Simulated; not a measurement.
Rb$_{2}$Te (anti-fluorite, Fm-3m), PBE in a plane-wave PAW code, all energies at zero smearing, with the estimated change up to a 700 eV cutoff added, with one set of potentials and settings (totals compare only within such a set). Cell of 3 atoms (2 Rb, 1 Te): -13517.690 eV.

```csv
element,reference phase,E (eV/atom)
Rb,"Cmcm, 2 atoms in the cell",-3267.3525
Te,"P3_221, 3 atoms in the cell",-6979.9590
```

Formation energy per atom, worked out: (-13517.690 − 2×(-3267.3525) − 1×(-6979.9590))/3 = -1.009 eV/atom (-97 kJ per mol of atoms), at 0 K, without zero-point energy or fitted corrections.

The workflow started from a Materials Project entry (that database holds measured and hypothetical structures alike); the Crystallography Open Database copy checked does not list it. Whether it is the stable phase at ambient conditions was not checked. Symmetry was held in the PBE relaxation; whether a distortion lowers the energy is not shown. The references are the lowest solids computed at this level, not always the standard phases. Scalar-relativistic: spin–orbit coupling is off unless named, which matters more the heavier the elements.

Potentials: the later of the program's two PAW sets.
